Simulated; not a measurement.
Input:

Input:
```yaml
crystal:
  lattice:
    - [3.0417132986, 0.0, 0.0]
    - [0.0, 3.0417132986, 0.0]
    - [0.0, 0.0, 3.0417132986]
  atoms:
    - { symbol: Pd, position: [0.0, 0.0, 0.0] }
    - { symbol: Al, position: [0.5, 0.5, 0.5] }
kpoints:
  mp_grid: { grid: [10, 10, 10] }
  band_path:
    path:
      - [[0.0, 0.0, 0.0], [0.0, 0.5, 0.0], [0.5, 0.5, 0.0], [0.0, 0.0, 0.0], [0.5, 0.5, 0.5], [0.0, 0.5, 0.0]]  # Γ-X-M-Γ-R-X
      - [[0.5, 0.5, 0.5], [0.5, 0.5, 0.0]]  # R-M
    npoints: 12
basis: { xc_grid: 2 }
hamiltonian:
  xc: pbesol
  pseudopotentials: { paw: { folder: ./paw }, kind: paw_fr }
magnetization: { noncollinear: true, spin_orbit: true }
scf:
  n_extra_bands: 13
  convergence: { dr2_threshold: 0.0000000001 }
  occupations: { method: gaussian, width: 0.05 }
output: { eigenvalues: true }
```

Output (shortened):

```
Pseudopotential: Pd, paw, valence charge 18
Pseudopotential: Al, paw, valence charge 3
Functional definition: PBEsol
non-collinear run that drives no moment, with spin-orbit …
Crystal: 2 atoms, lattice volume = 28.142 Å³
Basis set: ecut = 420 eV, 515 PW (Γ), exchange–correlation on 48×48×48 points (8 copies of the dense FFT grid, shifted against one another)
Bands: 34, of which v1, the nominal top of the filled ones, is band 21 counted from 1 (20 counted from 0)
Symmetry: 48 space group operations + 48 with time reversal
k-points: 56 of 1000
Projection manifold: j_resolved (fully-relativistic pseudo-atomic orbitals)
SCF iter   1: F=—  HF=-7438.229009 eV  |F-HF|=—  |Δ(HF+E_count)|=         —  Δρ=2.07e-1  dr2=1.58e1  dr2_m=0.00e0 (ungated)  ethr=3.10e-3  |M|=0.00e0 ∫|m|=0.00e0 μB  |m|>n=0.0e0 m-floor=0.0e0 τ_xc=0.0e0  β_m=0.30  ⟨swp⟩=6.9  Hψ=6094  notcnv=0  defer=34
preconditioner: auto → none
SCF iter   2: F=—  HF=-7435.439957 eV  |F-HF|=—  |Δ(HF+E_count)|=    2.79e0  Δρ=7.54e-2  dr2=1.33e0  dr2_m=0.00e0 (ungated)  ethr=3.10e-3  |M|=0.00e0 ∫|m|=0.00e0 μB  |m|>n=0.0e0 m-floor=0.0e0 τ_xc=0.0e0  β_m=0.27  ⟨swp⟩=3.3  Hψ=2137  notcnv=0  defer=380
SCF iter   3: F=—  HF=-7435.118885 eV  |F-HF|=—  |Δ(HF+E_count)|=   3.21e-1  Δρ=2.88e-2  dr2=1.05e-1  dr2_m=0.00e0 (ungated)  ethr=3.10e-3  |M|=0.00e0 ∫|m|=0.00e0 μB  |m|>n=0.0e0 m-floor=0.0e0 τ_xc=0.0e0  β_m=0.56  ⟨swp⟩=2.5  Hψ=1703  notcnv=0  defer=398
SCF iter   4: F=—  HF=-7435.075165 eV  |F-HF|=—  |Δ(HF+E_count)|=   4.37e-2  Δρ=7.69e-3  dr2=2.63e-2  dr2_m=0.00e0 (ungated)  ethr=5.02e-4  |M|=0.00e0 ∫|m|=0.00e0 μB  |m|>n=0.0e0 m-floor=0.0e0 τ_xc=0.0e0  β_m=0.51  ⟨swp⟩=2.9  Hψ=1720  notcnv=0  defer=398
SCF iter   5: F=—  HF=-7435.069251 eV  |F-HF|=—  |Δ(HF+E_count)|=   5.91e-3  Δρ=2.07e-3  dr2=2.13e-3  dr2_m=0.00e0 (ungated)  ethr=1.25e-4  |M|=0.00e0 ∫|m|=0.00e0 μB  |m|>n=0.0e0 m-floor=0.0e0 τ_xc=0.0e0  β_m=0.76  ⟨swp⟩=2.5  Hψ=1123  notcnv=0  defer=398
SCF iter   6: F=—  HF=-7435.068677 eV  |F-HF|=—  |Δ(HF+E_count)|=   5.74e-4  Δρ=2.12e-4  dr2=2.20e-5  dr2_m=0.00e0 (ungated)  ethr=1.01e-5  |M|=0.00e0 ∫|m|=0.00e0 μB  |m|>n=0.0e0 m-floor=0.0e0 τ_xc=0.0e0  β_m=0.88  ⟨swp⟩=2.0  Hψ=1069  notcnv=0  defer=398
SCF iter   7: F=—  HF=-7435.068671 eV  |F-HF|=—  |Δ(HF+E_count)|=   6.61e-6  Δρ=8.09e-5  dr2=3.07e-6  dr2_m=0.00e0 (ungated)  ethr=1.05e-7  |M|=0.00e0 ∫|m|=0.00e0 μB  |m|>n=0.0e0 m-floor=0.0e0 τ_xc=0.0e0  β_m=0.94  ⟨swp⟩=1.8  Hψ=885  notcnv=0  defer=398
SCF iter   8: F=—  HF=-7435.068668 eV  |F-HF|=—  |Δ(HF+E_count)|=   2.91e-6  Δρ=3.37e-6  dr2=5.12e-9  dr2_m=0.00e0 (ungated)  ethr=1.46e-8  |M|=0.00e0 ∫|m|=0.00e0 μB  |m|>n=0.0e0 m-floor=0.0e0 τ_xc=0.0e0  β_m=0.97  ⟨swp⟩=2.3  Hψ=1062  notcnv=0  defer=398
SCF iter  10: F=-7435.068670 eV  HF=-7435.068670 eV  |F-HF|=3.64e-12  |Δ(HF+E_count)|=  5.46e-12  Δρ=1.31e-8  dr2=2.77e-14  dr2_m=0.00e0 (ungated)  ethr=1.00e-12  |M|=0.00e0 ∫|m|=0.00e0 μB  |m|>n=0.0e0 m-floor=0.0e0 τ_xc=0.0e0  ⟨swp⟩=1.0  Hψ=1929  notcnv=0
SCF 1 converged in 10 iterations: F = -7435.068670 eV  dr2 = 2.77e-14
NSCF: frozen V_eff on 74 k-points
SCF converged after 10 iterations
Magnetization: |M| = 0.0000 μB,  M = (+0.0000, +0.0000, +0.0000) μB
Absolute magnetization: 0.0000 μB (∫|m|)
  site 0: m = (+0.0000, +0.0000, +0.0000) μB, |m| = 0.0000 μB  (R = 1.09 Å)
  site 1: m = (+0.0000, +0.0000, +0.0000) μB, |m| = 0.0000 μB  (R = 1.09 Å)
Free energy (F): -7435.068670 eV
Harris-Foulkes:  -7435.068670 eV  (|F-HF|=3.64e-12)
Internal energy: -7435.067832 eV  (E = F + TS)
E sigma→0 (E₀):  -7435.068251 eV
Entropy (-TS):   -0.000838 eV (-0.419 meV/atom)
Fermi energy:    15.801629 eV
--- Per-component energies (eV) ---
  E_band       = -201.945886
  E_kinetic    = 474.297774
  E_local      = -2516.646812  (includes V_loc(G=0)·N_el)
  E_nonlocal   = 380.609092
  E_hartree    = 1048.135779
  E_xc         = -177.216695
  E_vxc        = -206.952021  (∫ρ·V_xc dr)
  E_paw        = -4203.148377  (= ΣΔE_a)
  E_vpaw       = -429.525704  (= ΣTr[D̂ρ^β])
  E_aug_tail   = 0.000218  (compensation charges beyond the density's cutoff)
  E_ewald      = -2441.422411
  E_core_change = 0.323601  (= ΣΔE_core)
  E_smearing   = -0.000838  (= −TS)
  E_closure    =  0.000000  (closes the sum)
  Σ components = -7435.068670   (vs F -7435.068670, Δ=0.00e0)
  [band-id]    e_kinetic+e_local+e_nonlocal+2·e_hartree+e_vxc+e_vpaw+e_augmentation_tail = -201.945896   (vs E_band -201.945886, Δ=-9.77e-6)
--- Band table (eV; the first three rows and the last of 56) ---
  k-point 0: bands = ["-69.4397", "-69.4397", "-38.2881", "-38.2881", "-33.7897", "-33.7897", "-33.7897", "-33.7897", "5.0679", "5.0679", "10.4501", "10.4501", "10.4501", "10.4501", "12.8005", "12.8005", "12.8005", "12.8005", "13.0874", "13.0874", "20.0595", …
  k-point 1: bands = ["-69.4392", "-69.4392", "-38.2899", "-38.2899", "-33.7950", "-33.7950", "-33.7891", "-33.7891", "5.2440", "5.2440", "10.4948", "10.4948", "10.5045", "10.5045", "12.6734", "12.6734", "12.7503", "12.7503", "13.0211", "13.0211", "19.1464", …
  k-point 2: bands = ["-69.4381", "-69.4381", "-38.2941", "-38.2941", "-33.8089", "-33.8089", "-33.7873", "-33.7873", "5.7606", "5.7606", "10.5986", "10.5986", "10.6150", "10.6150", "12.3674", "12.3674", "12.5110", "12.5110", "12.9855", "12.9855", "17.3107", …
  k-point 55: bands = ["-69.4260", "-69.4260", "-38.3369", "-38.3369", "-33.8583", "-33.8583", "-33.8583", "-33.8583", "9.6341", "9.6341", "9.6341", "9.6341", "9.7986", "9.7986", "13.8918", "13.8918", "13.8918", "13.8918", "17.0728", "17.0728", "17.7217", …
```

Cost: very roughly 12 core-seconds on shared cores.

Space group Pm-3m (CsCl type). The start of the workflow was typed in or built on a structure type; the Crystallography Open Database copy checked does not list it. Its standing as an ambient phase is unchecked. The PBEsol relaxation kept the symmetry of its start; of distortions, only those at the zone centre were tested. The run is not spin-polarised.

Potentials: the earlier of the program's two PAW sets. The files were generated under PBE; for other functionals the program regenerates the frozen cores, and for LDA and PBEsol the local potential too.

The program is a plane-wave DFT code.
